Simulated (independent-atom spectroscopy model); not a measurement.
# X-ray reflectivity of GaN / V / CuO / InP

Simulated: specular X-ray reflectivity by Parratt recursion with Névot-Croce roughness and Henke factors; no beam divergence or background; θ is the grazing angle of incidence, not 2θ. Photon energy 8047.8 eV; layers from the top.

```
layer  density (g/cm³)  thickness (nm)  roughness of its top (nm)
  GaN             5.55            8.65                        0.5
    V             5.95            5.41                       0.49
  CuO             5.49            1.79                        0.6
  InP             4.81       substrate                        0.6
```

```csv
θ (°),log₁₀ R
0.1,-0.01
0.15,-0.01
0.2,-0.02
0.25,-0.03
0.3,-0.09
0.35,-0.46
0.4,-1.23
0.45,-1.97
0.5,-1.87
0.55,-1.90
0.6,-2.08
0.65,-2.31
0.7,-2.51
0.75,-2.69
0.8,-2.89
0.85,-3.10
0.9,-3.22
0.95,-3.27
1,-3.33
1.05,-3.42
1.1,-3.50
1.15,-3.57
1.2,-3.64
1.25,-3.79
1.3,-4.04
1.35,-4.33
1.4,-4.39
1.45,-4.26
1.5,-4.20
1.55,-4.27
1.6,-4.45
1.65,-4.66
1.7,-4.75
1.75,-4.76
1.8,-4.82
1.85,-5.00
1.9,-5.27
1.95,-5.39
2,-5.26
2.05,-5.16
2.1,-5.18
2.15,-5.34
2.2,-5.59
2.25,-5.83
2.3,-5.91
2.35,-5.90
2.4,-5.96
2.45,-6.08
2.5,-6.20
2.55,-6.22
2.6,-6.20
2.65,-6.24
2.7,-6.35
2.75,-6.55
2.8,-6.79
2.85,-6.96
2.9,-7.00
2.95,-7.00
3,-7.02
3.05,-7.07
```

The reflectivity stays below one half from 0.35° on. Away from its ends the grid shows 3 minima deeper than 0.02 in log₁₀ R, and log₁₀ R is -7.1 at 3.05°.
